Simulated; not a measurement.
# Na₂CdO₂: stable or not

It was reached by relaxing an invented guess, and it needn't be the stable form of this composition.

All numbers below come from DFT PBE, scalar-relativistic, plane waves, PAW. The final run on the 5-atom cell used 420 eV, a Γ-centred 12×12×6 mesh, 0.02 eV smearing and no spin polarisation.

```yaml
crystal:
  lattice:
    - [3.64522, 0.00000, 0.00000]
    - [-1.82261, 3.15686, 0.00000]
    - [0.00000, 0.00000, 6.03605]
  atoms:
    - { symbol: Na, position: [0.66667, 0.33333, 0.34960] }
    - { symbol: Na, position: [0.33333, 0.66667, 0.65040] }
    - { symbol: Cd, position: [0.00000, 0.00000, 0.00000] }
    - { symbol: O, position: [0.66667, 0.33333, 0.78192] }
    - { symbol: O, position: [0.33333, 0.66667, 0.21808] }
```

Formation energies are uncorrected and refer to the elements' standard structures at the same level (O₂ as a molecule).

Question: These tests were run: energy against the elements; phonons on a 2×2×1 q mesh; elastic tensor. What do they show?

Answer:

```
                       test                         result
energy against the elements                 −1.097 eV/atom
  phonons on a 2×2×1 q mesh  no imaginary mode on the mesh
             elastic tensor       least eigenvalue -21 GPa
```

It fails one test: elastic tensor. So it isn't even a local minimum.

The run for the phonons used a 12×12×6 k mesh. The run for the elastic tensor used a 12×12×6 k mesh. Another cell of Na2CdO2 relaxed alike, in P-1, lies 36 meV/atom lower, so this cell isn't the stable form at this level.

Wall time of the runs, where recorded: PBE single point (5 atoms), 3.7 s; PBE cell relaxation (2 runs, 5 atoms), 29 s to 2.7 min each; PBE elastic-constant run (5 atoms), 13 min; PBE phonon run, 24 min. They ran on one thread of Intel Xeon 6975P-C (Granite Rapids) or Intel Xeon Platinum 8259CL (Skylake/Cascade Lake). Each time covers all that its run computed. The hosts were shared, and the program was a development build.
